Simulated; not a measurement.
hypothetical Rh (diamond)

```xyz
2
Lattice="0.0000 2.7565 2.7565 2.7565 0.0000 2.7565 2.7565 2.7565 0.0000" Properties=species:S:1:pos:R:3 pbc="T T T"
Rh     4.1348     4.1348     4.1348
Rh     2.7565     2.7565     2.7565
```

Computed with PBE (plane waves to 420 eV, PAW, scalar-relativistic). Harmonic phonons by density-functional perturbation theory on a 16×16×16 k mesh, in cm⁻¹ and rounded to 5; i marks imaginary ones, q is in fractions of the reciprocal vectors of the cell shown, and the three acoustic modes at Γ are left out. Rh is run without spin polarisation. Rh was placed on the diamond prototype; in this space group it isn't among the measured cells at hand, so it is a hypothetical phase, unless it forms under other conditions; the measured ambient cells at hand have space group No. 225. Rh was relaxed with its symmetry unable to fall.

**Question.** Is the structure dynamically stable at Γ, L = (0.5, 0.0, 0.0), X = (0.5, 0.5, 0.0)?

**Answer.** Unstable at this level: the lowest mode is 50i cm⁻¹ at X = (0.5, 0.5, 0.0).

**Question.** Predict the phonon wavenumbers at Γ, L = (0.5, 0.0, 0.0), X = (0.5, 0.5, 0.0).

**Answer.** 
| q | wavenumbers (cm⁻¹) |
|---|---|
| Γ | 230 (×3) |
| L = (0.5, 0.0, 0.0) | 10 (×2), 175, 205, 230 (×2) |
| X = (0.5, 0.5, 0.0) | 50i (×2), 185 (×2), 215 (×2) |
